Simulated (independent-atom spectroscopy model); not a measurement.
# Ba₃CoN₃: electron backscattering and penetration

Material: Ba₃CoN₃, density 5.313 g/cm³ (from a DFT-relaxed cell). Monte Carlo simulation with 6000 electron tracks, free-atom Dirac elastic cross sections and the Joy-Luo stopping power; no straggling, secondaries or channelling.

Beam tilt 60° from the normal.

```
beam (keV)  backscatter coefficient  mean exit energy / beam energy  depth holding 99 % of tracks (nm)  median deposition depth (nm)  radius holding 90 % of exits (nm)
         2                     0.52                            0.73                                 49                            11                                 30
        10                     0.55                            0.79                                550                           130                                310
        50                     0.57                            0.82                               7300                          2000                               4200
```

Run: 1.7 s of CPU time on 1 thread of Intel(R) Xeon(R) Processor @ 2.60GHz (shared host), peak memory 0.87 GiB.
